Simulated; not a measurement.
A run. Input:

Input:
```yaml
crystal:
  lattice:
    - [4.0260197213, 0.0, 0.0]
    - [-2.0130098607, 3.4866353548, 0.0]
    - [0.0, 0.0, 9.7600465763]
  atoms:
    - { symbol: Y, position: [0.3333333333, 0.6666666667, 0.1641100015] }
    - { symbol: Y, position: [0.6666666667, 0.3333333333, 0.8358899985] }
    - { symbol: Y, position: [0.0, 0.0, 0.5] }
    - { symbol: Ge, position: [0.0, 0.0, 0.0] }
    - { symbol: S, position: [0.3333333333, 0.6666666667, 0.6587329428] }
    - { symbol: S, position: [0.6666666667, 0.3333333333, 0.3412670572] }
kpoints:
  mp_grid: { grid: [12, 12, 5] }
hamiltonian:
  xc: r2scan
  pseudopotentials: { paw: { folder: ./paw }, kind: paw }
scf:
  occupations: { method: gaussian, width: 0.05 }
relax:
  f_tol: 0.01
  max_steps: 60
  cell: { stress_tol: 0.008 }
output: { eigenvalues: true }
```

Output (shortened):

```
Pseudopotential: Y, paw, valence charge 11
Pseudopotential: Ge, paw, valence charge 14
Pseudopotential: S, paw, valence charge 6
Functional definition: r2SCAN
Crystal: 6 atoms, lattice volume = 137.004 Å³
Basis set: ecut = 500 eV, 3485 PW (Γ), exchange–correlation on 120×120×288 points (64 copies of the dense FFT grid, shifted against one another)
Bands: 36, of which v1, the nominal top of the filled ones, is band 30 counted from 1 (29 counted from 0)
Symmetry: 12 space group operations
Space group: P-3m1 (ITA 164), of the structure as read, at distance tolerance 5.2e-5 Å
k-points: 81 of 720
SCF iter   1: F=—  HF=-17708.019502 eV  |F-HF|=—  |Δ(HF+E_count)|=         —  Δρ=4.04e-2  dr2=2.13e1  dr2_τ=8.39e-2  ethr=3.10e-3  ⟨swp⟩=6.7  Hψ=12156  notcnv=0
preconditioner: auto → Resta (q_TF=auto, 2.371 Å⁻¹)
SCF iter   2: F=—  HF=-17705.146971 eV  |F-HF|=—  |Δ(HF+E_count)|=    2.87e0  Δρ=1.98e-2  dr2=1.96e0  dr2_τ=6.46e-2  ethr=3.10e-3  ⟨swp⟩=4.4  Hψ=5557  notcnv=0  defer=129
preconditioner: auto → Kerker (q_TF=auto, 2.371 Å⁻¹)
SCF iter   3: F=—  HF=-17705.121251 eV  |F-HF|=—  |Δ(HF+E_count)|=   2.57e-2  Δρ=9.77e-3  dr2=2.34e-1  dr2_τ=4.29e-3  ethr=3.10e-3  ⟨swp⟩=3.6  Hψ=4598  notcnv=0  defer=122
SCF iter   4: F=—  HF=-17705.136946 eV  |F-HF|=—  |Δ(HF+E_count)|=   1.57e-2  Δρ=3.25e-3  dr2=5.09e-2  dr2_τ=1.96e-3  ethr=3.97e-4  ⟨swp⟩=4.6  Hψ=6552  notcnv=0  defer=121
SCF iter   5: F=—  HF=-17705.128773 eV  |F-HF|=—  |Δ(HF+E_count)|=   8.17e-3  Δρ=1.35e-3  dr2=6.60e-3  dr2_τ=1.47e-4  ethr=8.63e-5  ⟨swp⟩=2.1  Hψ=5111  notcnv=0  defer=120
SCF iter   6: F=—  HF=-17705.129280 eV  |F-HF|=—  |Δ(HF+E_count)|=   5.07e-4  Δρ=6.29e-4  dr2=2.57e-3  dr2_τ=1.09e-4  ethr=1.12e-5  ⟨swp⟩=2.1  Hψ=4798  notcnv=0  defer=120
SCF iter   7: F=—  HF=-17705.129259 eV  |F-HF|=—  |Δ(HF+E_count)|=   2.08e-5  Δρ=2.61e-4  dr2=4.00e-4  dr2_τ=3.19e-6  ethr=4.36e-6  ⟨swp⟩=1.9  Hψ=3254  notcnv=0  defer=120
SCF iter   8: F=—  HF=-17705.129299 eV  |F-HF|=—  |Δ(HF+E_count)|=   3.99e-5  Δρ=6.12e-5  dr2=9.07e-6  dr2_τ=1.87e-7  ethr=6.78e-7  ⟨swp⟩=2.0  Hψ=3553  notcnv=0  defer=120
SCF iter  10: F=-17705.129303 eV  HF=-17705.129303 eV  |F-HF|=2.46e-8  |Δ(HF+E_count)|=   1.46e-7  Δρ=4.33e-6  dr2=4.40e-8  dr2_τ=1.31e-9  ethr=1.69e-10  ⟨swp⟩=14.0  Hψ=17635  notcnv=0
SCF 1 converged in 10 iterations: F = -17705.129303 eV  dr2 = 4.40e-8
relax step   1: F+E_penalty+E_count = -17705.12930310 eV  Δ(F+E_penalty+E_count) = +0.000e0 eV  max|allowed force component| = 3.930e-3 eV/Å  Δτ_max = 0.0000 Å  P = -0.006 GPa  Ω = 137.004 Å³  (10 SCF iters, dr2 threshold 1.00e-7 eV, accepted)
Crystal: 6 atoms, lattice volume = 136.969 Å³
iter 1 solved again at ethr=2.22e-8 eV; its pass at ethr=3.10e-3 eV (dr2=1.31e-5 eV) is discarded
SCF iter   1: F=—  HF=-17705.129192 eV  |F-HF|=—  |Δ(HF+E_count)|=         —  Δρ=9.54e-5  dr2=1.25e-5  dr2_τ=1.70e-4  ethr=2.22e-8  ⟨swp⟩=3.1  Hψ=17087  notcnv=0
preconditioner: auto → Kerker (q_TF=auto, 2.371 Å⁻¹)
SCF iter   2: F=—  HF=-17705.129312 eV  |F-HF|=—  |Δ(HF+E_count)|=   1.20e-4  Δρ=5.60e-5  dr2=5.74e-6  dr2_τ=1.70e-7  ethr=2.12e-8  ⟨swp⟩=2.0  Hψ=5309  notcnv=0
SCF iter   3: F=—  HF=-17705.129310 eV  |F-HF|=—  |Δ(HF+E_count)|=   2.20e-6  Δρ=1.49e-5  dr2=2.52e-7  dr2_τ=1.03e-7  ethr=9.72e-9  ⟨swp⟩=2.1  Hψ=4228  notcnv=0
SCF iter   4: F=—  HF=-17705.129310 eV  |F-HF|=—  |Δ(HF+E_count)|=   4.50e-7  Δρ=8.34e-6  dr2=9.80e-8  dr2_τ=1.00e-8  ethr=4.27e-10  ⟨swp⟩=2.0  Hψ=4826  notcnv=0
SCF iter   5: F=—  HF=-17705.129310 eV  |F-HF|=—  |Δ(HF+E_count)|=   7.43e-8  Δρ=2.16e-6  dr2=1.77e-8  dr2_τ=4.50e-10  ethr=1.66e-10  ⟨swp⟩=2.0  Hψ=4979  notcnv=0
SCF iter   6: F=-17705.129310 eV  HF=-17705.129310 eV  |F-HF|=1.29e-9  |Δ(HF+E_count)|=   9.12e-9  Δρ=1.71e-6  dr2=3.84e-9  dr2_τ=5.09e-10  ethr=1.03e-11  ⟨swp⟩=5.4  Hψ=10978  notcnv=0
SCF 2 converged in 6 iterations: F = -17705.129310 eV  dr2 = 3.84e-9
relax step   2: F+E_penalty+E_count = -17705.12931020 eV  Δ(F+E_penalty+E_count) = -7.105e-6 eV  max|allowed force component| = 4.844e-3 eV/Å  Δτ_max = 0.0011 Å  P =  0.000 GPa  Ω = 136.969 Å³  energy of the carried Pulay correction = +7.137e-6 eV  (6 SCF …
Crystal: 6 atoms, lattice volume = 136.982 Å³
iter 1 solved again at ethr=6.69e-9 eV; its pass at ethr=3.10e-3 eV (dr2=3.95e-6 eV) is discarded
SCF iter   1: F=—  HF=-17705.129291 eV  |F-HF|=—  |Δ(HF+E_count)|=         —  Δρ=5.30e-5  dr2=3.88e-6  dr2_τ=5.41e-5  ethr=6.69e-9  ⟨swp⟩=3.0  Hψ=16793  notcnv=0
preconditioner: auto → Kerker (q_TF=auto, 2.371 Å⁻¹)
SCF iter   2: F=—  HF=-17705.129327 eV  |F-HF|=—  |Δ(HF+E_count)|=   3.61e-5  Δρ=3.11e-5  dr2=1.87e-6  dr2_τ=5.15e-8  ethr=6.58e-9  ⟨swp⟩=2.0  Hψ=5309  notcnv=0
SCF iter   3: F=—  HF=-17705.129326 eV  |F-HF|=—  |Δ(HF+E_count)|=   3.01e-7  Δρ=8.52e-6  dr2=1.14e-7  dr2_τ=3.36e-8  ethr=3.17e-9  ⟨swp⟩=2.1  Hψ=4243  notcnv=0
SCF iter   4: F=—  HF=-17705.129326 eV  |F-HF|=—  |Δ(HF+E_count)|=   1.32e-7  Δρ=4.88e-6  dr2=4.57e-8  dr2_τ=3.31e-9  ethr=1.93e-10  ⟨swp⟩=2.0  Hψ=4819  notcnv=0
SCF iter   5: F=—  HF=-17705.129326 eV  |F-HF|=—  |Δ(HF+E_count)|=   2.23e-8  Δρ=1.45e-6  dr2=9.77e-9  dr2_τ=2.02e-10  ethr=7.75e-11  ⟨swp⟩=2.0  Hψ=4821  notcnv=0
SCF iter   6: F=—  HF=-17705.129326 eV  |F-HF|=—  |Δ(HF+E_count)|=   4.19e-9  Δρ=1.11e-6  dr2=1.48e-9  dr2_τ=2.18e-10  ethr=1.66e-11  ⟨swp⟩=2.0  Hψ=4821  notcnv=0
SCF iter   7: F=—  HF=-17705.129326 eV  |F-HF|=—  |Δ(HF+E_count)|=   1.27e-9  Δρ=2.77e-7  dr2=2.17e-10  dr2_τ=1.08e-11  ethr=2.51e-12  ⟨swp⟩=2.0  Hψ=4968  notcnv=0
SCF iter   8: F=—  HF=-17705.129326 eV  |F-HF|=—  |Δ(HF+E_count)|=  9.46e-11  Δρ=8.16e-8  dr2=2.08e-11  dr2_τ=1.06e-12  ethr=1.00e-12  ⟨swp⟩=2.0  Hψ=3164  notcnv=0
SCF iter   9: F=-17705.129326 eV  HF=-17705.129326 eV  |F-HF|=0.00e0  |Δ(HF+E_count)|=  7.28e-12  Δρ=2.06e-8  dr2=1.06e-12  dr2_τ=8.51e-14  ethr=1.00e-12  ⟨swp⟩=5.0  Hψ=12800  notcnv=0
SCF 3 converged in 9 iterations: F = -17705.129326 eV  dr2 = 1.06e-12
relax step   3: F+E_penalty+E_count = -17705.12932645 eV  Δ(F+E_penalty+E_count) = -2.335e-5 eV  max|allowed force component| = 4.991e-4 eV/Å  Δτ_max = 0.0005 Å  P = +0.001 GPa  Ω = 136.982 Å³  energy of the carried Pulay correction = +4.735e-6 eV  (9 SCF iters, accepted)
Crystal: 6 atoms, lattice volume = 136.982 Å³
iter 1 solved again at ethr=1.97e-6 eV; its pass at ethr=3.10e-3 eV (dr2=1.16e-3 eV) is discarded
SCF iter   1: F=—  HF=-17705.129324 eV  |F-HF|=—  |Δ(HF+E_count)|=         —  Δρ=2.71e-6  dr2=1.38e-8  dr2_τ=1.68e-9  ethr=1.97e-6  ⟨swp⟩=3.0  Hψ=19075  notcnv=0
preconditioner: auto → Kerker (q_TF=auto, 2.371 Å⁻¹)
SCF iter   2: F=—  HF=-17705.129321 eV  |F-HF|=—  |Δ(HF+E_count)|=   2.26e-6  Δρ=1.41e-6  dr2=3.55e-9  dr2_τ=8.53e-10  ethr=2.34e-11  ⟨swp⟩=4.0  Hψ=8172  notcnv=0
SCF iter   3: F=—  HF=-17705.129321 eV  |F-HF|=—  |Δ(HF+E_count)|=  5.57e-10  Δρ=9.33e-7  dr2=1.48e-9  dr2_τ=1.27e-10  ethr=6.02e-12  ⟨swp⟩=2.5  Hψ=4877  notcnv=0
SCF iter   4: F=—  HF=-17705.129321 eV  |F-HF|=—  |Δ(HF+E_count)|=  1.67e-10  Δρ=5.17e-7  dr2=5.20e-10  dr2_τ=3.14e-11  ethr=2.51e-12  ⟨swp⟩=1.8  Hψ=3039  notcnv=0
SCF iter   5: F=—  HF=-17705.129321 eV  |F-HF|=—  |Δ(HF+E_count)|=  9.46e-11  Δρ=2.36e-7  dr2=1.22e-10  dr2_τ=5.63e-12  ethr=1.00e-12  ⟨swp⟩=2.4  Hψ=3780  notcnv=0
SCF iter   6: F=—  HF=-17705.129321 eV  |F-HF|=—  |Δ(HF+E_count)|=  7.28e-12  Δρ=1.34e-7  dr2=3.98e-11  dr2_τ=1.91e-12  ethr=1.00e-12  ⟨swp⟩=1.0  Hψ=2916  notcnv=0
SCF iter   7: F=—  HF=-17705.129321 eV  |F-HF|=—  |Δ(HF+E_count)|=  7.28e-12  Δρ=5.94e-8  dr2=7.83e-12  dr2_τ=3.91e-13  ethr=1.00e-12  ⟨swp⟩=1.0  Hψ=2916  notcnv=0
SCF iter   8: F=-17705.129321 eV  HF=-17705.129321 eV  |F-HF|=0.00e0  |Δ(HF+E_count)|=  7.28e-12  Δρ=1.46e-8  dr2=4.37e-13  dr2_τ=1.86e-14  ethr=1.00e-12  ⟨swp⟩=5.2  Hψ=12430  notcnv=0
SCF 4 converged in 8 iterations: F = -17705.129321 eV  dr2 = 4.37e-13
relax step   4: F+E_penalty+E_count = -17705.12932136 eV  Δ(F+E_penalty+E_count) = +5.089e-6 eV  max|allowed force component| = 4.981e-4 eV/Å  Δτ_max = 0.0000 Å  P = +0.001 GPa  Ω = 136.982 Å³  stress off target by 1.88e-3 GPa  SCF on the basis re-selected at …
basis re-selected at this cell: Δ(F+E_penalty+E_count) = +5.089e-6 eV, ΔP =  0.000 GPa vs the last step
the relaxation is at rest under the 12 symmetry operations that the run kept from its start: a minimum is not shown …
SCF converged after 8 iterations
Free energy (F): -17705.129321 eV
Harris-Foulkes:  -17705.129321 eV  (|F-HF|=0.00e0)
Internal energy: -17705.127055 eV  (E = F + TS)
E sigma→0 (E₀):  -17705.128188 eV
Entropy (-TS):   -0.002266 eV (-0.378 meV/atom)
Fermi energy:    11.068623 eV
--- Per-component energies (eV) ---
  E_band       = -432.703457
  E_kinetic    = 1258.198087
  E_local      = -4407.721291  (includes V_loc(G=0)·N_el)
  E_nonlocal   = 362.562865
  E_hartree    = 1835.056590
  E_xc         = -762.234895
  E_vxc        = -945.084085  (∫ρ·V_xc dr)
  E_paw        = -11753.310164  (= ΣΔE_a)
  E_vpaw       = -420.272571  (= ΣTr[D̂ρ^β])
  E_aug_tail   = 0.000010  (compensation charges beyond the density's cutoff)
  E_vtau       = 49.500335  (kinetic-family band-sum trace: ∫τ·v_τ [+ j·A + Jᵃ·Aᵃ] dr)
  E_ewald      = -4235.911106
  E_core_change = -1.767152  (= ΣΔE_core)
  E_smearing   = -0.002266  (= −TS)
  E_closure    = 0.000000  (closes the sum)
  Σ components = -17705.129321   (vs F -17705.129321, Δ=0.00e0)
  [band-id]    e_kinetic+e_local+e_nonlocal+2·e_hartree+e_vxc+e_vpaw+e_augmentation_tail+e_vtau = -432.703468   (vs E_band -432.703457, Δ=-1.14e-5)
--- Forces (eV/Å), atoms counted from 1 ---
  atom   1  Y      0.00000000     0.00000000     0.00049809
  atom   2  Y      0.00000000     0.00000000    -0.00049809
  atom   3  Y      0.00000000     0.00000000     0.00000000
  atom   4  Ge     0.00000000     0.00000000     0.00000000
  atom   5  S      0.00000000     0.00000000    -0.00004781
  atom   6  S      0.00000000     0.00000000     0.00004781
  max |Σ_I F_I| component: 2.89e-19 eV/Å
--- Stress (GPa, compression-positive) ---
        0.001880       0.000000       0.000000
        0.000000       0.001880       0.000000
        0.000000       0.000000      -0.001556
  P = ⅓ Tr σ = 0.0007 GPa (0.007 kbar)
--- Band table (eV; the first three rows and the last of 81) ---
  k-point 0: bands = ["-34.4134", "-33.2079", "-33.1972", "-13.8489", "-13.7054", "-13.7054", "-12.8152", "-12.8152", "-12.7703", "-12.5788", "-12.5788", "-12.5686", "-12.5360", "-12.4902", "-12.4902", "-12.2928", "-12.2928", "-4.2210", "-3.5678", "2.2093", …
  k-point 1: bands = ["-34.4134", "-33.2080", "-33.1972", "-13.8492", "-13.7054", "-13.7054", "-12.8152", "-12.8152", "-12.7670", "-12.5788", "-12.5788", "-12.5726", "-12.5351", "-12.4903", "-12.4903", "-12.2928", "-12.2928", "-4.2151", "-3.5754", "2.2352", …
  k-point 2: bands = ["-34.4134", "-33.2080", "-33.1972", "-13.8497", "-13.7054", "-13.7054", "-12.8151", "-12.8151", "-12.7616", "-12.5790", "-12.5788", "-12.5788", "-12.5338", "-12.4903", "-12.4903", "-12.2928", "-12.2928", "-4.2052", "-3.5879", "2.2795", …
  k-point 80: bands = ["-34.4002", "-33.1899", "-33.1899", "-13.8513", "-13.8513", "-13.7755", "-12.8371", "-12.8371", "-12.6879", "-12.6879", "-12.6742", "-12.5990", "-12.5628", "-12.5310", "-12.5310", "-12.3424", "-12.3424", "-3.5668", "-3.5668", "3.3336", …
--- Relaxed structure (3 steps of the walk, 2 accepted, 1 SCFs on fresh bases) ---
  F+E_penalty+E_count = -17705.12932136 eV   max|allowed force component| = 4.981e-4 eV/Å   (the final SCF, on the basis selected at the relaxed cell)
  cell:  # Å, volume = 136.9818 Å³
    - [4.026867977788732, 2.8873753465282656e-11, 0.0]
    - [-2.0134339889193713, 3.4873699664366753, 0.0]
    - [0.0, -1.3544390512040086e-19, 9.754330286493284]
  atoms:
    - { symbol: Y, position: [0.3333333333333335, 0.6666666666666667, 0.16415682567267814] }
    - { symbol: Y, position: [0.6666666666666667, 0.33333333333333337, 0.835843174327322] }
    - { symbol: Y, position: [0.0, 0.0, 0.5000000000000001] }
    - { symbol: Ge, position: [0.0, 0.0, 0.0] }
    - { symbol: S, position: [0.3333333333333335, 0.6666666666666667, 0.6587595652109186] }
    - { symbol: S, position: [0.6666666666666667, 0.33333333333333337, 0.3412404347890818] }
```

Cost: about 5 core-minutes (a rough figure) on shared cores.

The first step of the workflow began from a Materials Project structure, measured or hypothetical; the Crystallography Open Database copy checked does not list it. Whether it is the stable phase at ambient conditions was not checked. The r²SCAN relaxation kept the symmetry of its start; its stability against distortions is not shown here. No spin polarisation was allowed. Spin–orbit coupling is left out wherever it is not named.

Potentials: the earlier of the program's two PAW sets. The files were generated under PBE; for other functionals the program regenerates the frozen cores, and for LDA and PBEsol the local potential too.

The program is a plane-wave DFT code.
